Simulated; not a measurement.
Data:

WS$_{2}$:
```
CELL_PARAMETERS angstrom
      5.96027     0.00000     0.00000
      0.00000     5.96027     0.00000
      0.00000     0.00000     5.96027
ATOMIC_POSITIONS crystal
  W  0.00000 0.00000 0.00000
  W  0.50000 0.50000 0.00000
  W  0.00000 0.50000 0.50000
  W  0.50000 0.00000 0.50000
  S  0.35932 0.35932 0.35932
  S  0.85932 0.14068 0.64068
  S  0.64068 0.85932 0.14068
  S  0.14068 0.64068 0.85932
  S  0.64068 0.64068 0.64068
  S  0.14068 0.85932 0.35932
  S  0.35932 0.14068 0.85932
  S  0.85932 0.35932 0.14068
```
The run is spin-polarised.

This is the r²SCAN-relaxed structure.

Question: All from r²SCAN (plane waves, PAW), unless another level is named. Give the magnetic order.

Answer: ferromagnetic.

Question: Next, the Bader charges?

Answer: W +1.65, S -0.83 e.

Space group Pa-3. The start of the workflow was typed in or built on a structure type; neither database checked (COD, Materials Project) lists it. It is not the phase usual at ambient conditions (space group No. 194). The r²SCAN relaxation kept the symmetry of its start; its stability against distortions is not shown here. The final state is ferromagnetic, chosen from 2 collinear starts compared on coarse meshes (ties went to the first, and starts can fall back to one state), not a proven ground state. Other orbital occupations within this spin state were not tried. No Hubbard U is applied. Spin–orbit coupling is left out wherever it is not named.

Potentials: the earlier of the program's two PAW sets. The files were generated under PBE; for other functionals the program regenerates the frozen cores, and for LDA and PBEsol the local potential too.
